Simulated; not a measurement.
**MoS₂ — 97Mo NMR of the central transition**

Cell: a COD entry, its atoms then relaxed with PBE in this cell.

```cif
data_MoS2
_symmetry_space_group_name_H-M 'P6_3/mmc'
_symmetry_Int_Tables_number 194
_cell_length_a 3.1690
_cell_length_b 3.1690
_cell_length_c 12.3240
_cell_angle_alpha 90.000
_cell_angle_beta 90.000
_cell_angle_gamma 120.000
loop_
_atom_site_label
_atom_site_type_symbol
_atom_site_symmetry_multiplicity
_atom_site_Wyckoff_symbol
_atom_site_fract_x
_atom_site_fract_y
_atom_site_fract_z
Mo Mo 2 c 0.3333 0.6667 0.2500
S S 4 f 0.3333 0.6667 0.6233
```

One atom of each set is listed.

The numbers come from a DFT calculation (r2SCAN, plane waves and PAW, scalar-relativistic, collinear spin, 500 eV cutoff, Γ-centred 11×11×3 k-points, Fermi–Dirac smearing 0.02 eV). Start moments as typed (μB): 2 on each Mo, none on the rest.

97Mo has I = 5/2 and Q = 255.0 mb (Pyykkö 2018); at 23.5 T its Larmor frequency is ν₀ = 66.9 MHz (from the bare nuclear moment; shielding lowers the observed one by a per cent or two). Only the quadrupole interaction is simulated: positions count from each site's isotropic chemical shift, and shift anisotropy, dipolar and J coupling are left out.

Question: Give C_Q, η, the quadrupolar product P_Q = |C_Q|(1 + η²/3)^½, the second-order isotropic shift and the breadth of the pattern (static powder) for each Mo site.

Answer: 

| site | first shell | C_Q (MHz) | η | P_Q (MHz) | δ_QIS (ppm) | breadth (kHz) |
| --- | --- | --- | --- | --- | --- | --- |
| Mo | 6 S at 2.41 Å | -47.5 | 0.00 | 47.5 | -3028 | 1055 |

δ_QIS = −(ν_Q²/30ν₀²)[I(I+1) − 3/4](1 + η²/3) × 10⁶ ppm with ν_Q = 3|C_Q|/[2I(2I−1)]; it falls as 1/B₀² in ppm, and the breadth as 1/B₀ in kHz.

An axis of threefold or higher order runs through Mo, so V_zz lies along it and η is zero.

The program didn't check the stability of this electronic state in full, so a lower one may lie near. Without spin–orbit coupling (the program notes it for Mo) the gradients can shift by some per cent, and by up to a factor of two, as the program warns. The start moments die out, and the run ends without spin.

Hardware: 4 threads of Intel Xeon 6975P-C (Granite Rapids) (x86_64; 16 cores open to the job, memory cap 8.0 GiB, no GPU), a shared host with a load of 0.1 a core. Wall time 9.4 s, CPU time 33 s, peak memory 0.89 GiB.
